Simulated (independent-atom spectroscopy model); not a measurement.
**Ion backscattering of Ba₂Cd**

Material: Ba₂Cd, density 4.635 g/cm³ (from a cell in the Crystallography Open Database). Calculated for a thin film: kinematic factor at the mean atomic weight, Rutherford cross section in the laboratory frame with L'Ecuyer screening, area = atoms × cross section. Energy loss, isotope splitting and nuclear resonances are left out, resolution is ideal, and atoms about as light as the ion give no peak.

Conditions: 0.1 MeV ¹H ions, scattering angle 150°.

```tsv
energy (keV)	assignment	relative intensity	kinematic factor	cross section (b/sr)
96.7	Cd	37.5	0.9671	313
97.3	Ba	100.0	0.9730	417
```
